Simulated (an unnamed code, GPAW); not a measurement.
This is a calculation of CdO2 for GPAW 26.7.0 (ASE script). The cell comes from a database or a generator and needn't be the stable form of this composition.

run.py

```python
from ase import Atoms
from ase.dft.bandgap import bandgap
from ase.io import write
from ase.units import GPa
from gpaw import GPAW, PW, setup_paths

setup_paths.insert(0, '.')

atoms = Atoms(['Cd', 'O', 'O'],
              cell=[[3.4762295762, 0.0, 0.0],
                    [-1.7381147881, 3.0105031223, 0.0],
                    [0.0, 0.0, 4.148076]],
              scaled_positions=[[0.0, 0.0, 0.0],
                                [0.3333333333, 0.6666666667, 0.244219],
                                [0.6666666667, 0.3333333333, 0.755781]],
              pbc=True)

calc = GPAW(mode=PW(800),
            xc='PBEsol',
            kpts={'size': (9, 9, 7), 'gamma': True},
            occupations={'name': 'fermi-dirac', 'width': 0.05},
            nbands=22,
            convergence={'density': 1e-05, 'energy': 1e-05},
            maxiter=150,
            txt='gpaw.txt')
atoms.calc = calc
energy = atoms.get_potential_energy()
forces = atoms.get_forces()
stress = atoms.get_stress()
calc.write('gs.gpw')
write('result.traj', atoms)
print(f'Energy: {energy:.6f} eV')
print('Forces (eV/A):')
print(forces.round(4))
print('Stress (GPa):', (stress / GPa).round(3))
print('Fermi level:', round(calc.get_fermi_level(), 4), 'eV')
print(f'Gap: {bandgap(calc)[0]:.4f} eV, direct: {bandgap(calc, direct=True)[0]:.4f} eV')
```

Potentials or basis: PAW data sets generated in the run's folder for this functional, pw.

Launch:

```console
$ gpaw-setup -f PBEsol Cd O
$ OMP_NUM_THREADS=1 python run.py
```

Question: Set up the same calculation for the unnamed code. Potentials or basis there: unnamed-code PAW, cutoff 420 eV.

Answer: As run (cutoffs and basis follow the program's own potentials, and thresholds, step limits or extra output files can differ):

The input input.yaml:

```yaml
crystal:
  lattice:
    - [3.4762295762, 0.0, 0.0]
    - [-1.7381147881, 3.0105031223, 0.0]
    - [0.0, 0.0, 4.148076]
  atoms:
    - { symbol: Cd, position: [0.0, 0.0, 0.0] }
    - { symbol: O, position: [0.3333333333, 0.6666666667, 0.244219] }
    - { symbol: O, position: [0.6666666667, 0.3333333333, 0.755781] }
hamiltonian:
  xc: pbesol
  pseudopotentials: { kind: paw }
kpoints:
  mp_grid: { grid: [9, 9, 7] }
scf:
  occupations: { method: fermi_dirac, width: 0.05 }
output:
  forces: true
  stress: true
  eigenvalues: true
```

Potentials or basis: unnamed-code PAW.

Launch:

```bash
$ dft run input.yaml --threads 1 --pin off --max-ram 3584MiB --backend cpu --events-out ev --progress --plain --runs-dir out
```

Both were run:

|  | GPAW | unnamed code |
| --- | --- | --- |
| Pressure | -11.2 GPa | -10.6 GPa |
| Largest force | 0.356 eV/Å | 0.316 eV/Å |

The unnamed code's pressure holds a Pulay term of +0.60 GPa for its cutoff of 420 eV, which the other run lacks.

The potentials hold 24 and 32 valence electrons a cell.

The unnamed code's potentials were made for PBE.

Where the unnamed code's input types no cutoff or centring, it takes its own default and a Γ-centred mesh.

The cell lies far from this level's equilibrium.

Pressure is positive in compression.

Wall time with 3 atoms in the input: PBEsol single point in the unnamed code, 2.8 s on one thread of Intel Xeon at 2.3 GHz. Time covers all that its run computed. The hosts were shared with other jobs. The unnamed code was a development build.
